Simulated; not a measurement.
MgTe (zinc blende, F-43m), a = b = c = 6.5090 Å, α = β = γ = 90.00°; the cell used has 2 atoms.

Relaxed with PBE.

**Question.** Decompose the optical modes at the zone centre into irreducible representations, and say which are infrared and Raman allowed.

**Answer.** Point group -43m: Γ_opt = T2. Infrared: T2. Raman: T2.

**Question.** Assign frequencies (DFPT, plane-wave PAW PBE; without the LO–TO term).

**Answer.** T2 230 cm⁻¹.

The PBE relaxation kept the symmetry of its start; phonons on a q-mesh show no instability. Spin–orbit coupling is left out wherever it is not named.

Potentials: the later of the program's two PAW sets.
